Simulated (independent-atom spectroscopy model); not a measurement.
Simulated ion backscattering from a thin film (Rutherford cross sections with L'Ecuyer screening, mean atomic weights, no energy loss or resonances); ideal resolution, and atoms about as light as the ion give no peak. Conditions: 2 MeV ⁴He ions, scattering angle 150°.

**Question.** Which composition gives this spectrum?

```
energy (keV)  relative intensity
        1581                19.4
        1824               100.0
```

In this model the signal per atom, relative to the largest, is 0.194 for the peak at 1581, 1.00 for the peak at 1824.

A. DyCu₅
B. DyCu₂
C. DyCu
D. Dy₆Cu₂₃

**Answer.** C. Assignments: 1581 Cu, 1824 Dy. Intensity over signal per atom gives Cu 19.4/0.194 ≈ 100, Dy 100.0/1.00 ≈ 100, in the ratio 1 : 1.
